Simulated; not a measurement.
With PBEsol (plane waves, PAW), Ta$_{2}$BN in the trigonal phase (R-3m; Ta on 6c, N on 3b, B on 3a) relaxes to a = 3.160 Å, c = 15.549 Å. N has 6 nearest neighbours from 2.26 Å (octahedral); B has 6 nearest neighbours from 2.22 Å (octahedral). Its formation energy from the elements is -0.88 eV/atom, with no fitted shifts.

Electronic character: metallic (no gap). Gap from PBEsol with spin–orbit coupling: none (metallic).

The bulk modulus is 301 GPa. The highest mode at Γ lies at 725 cm^-1.

The start of the workflow was typed in or built on a structure type; neither database checked (COD, Materials Project) lists it. Its standing as an ambient phase is unchecked. Symmetry was held in the PBEsol relaxation; whether a distortion lowers the energy is not shown. The run is not spin-polarised. As this level gives no gap, phonon frequencies hold no LO–TO term and depend on the k-mesh and smearing (Fermi–Dirac, 0.1 eV here). The references are the lowest solids computed at this level, not always the standard phases (solids in place of the gases). Scalar-relativistic: spin–orbit coupling is off unless named, which matters more the heavier the elements.

Potentials: the earlier of the program's two PAW sets. The files were generated under PBE; for other functionals the program regenerates the frozen cores, and for LDA and PBEsol the local potential too.
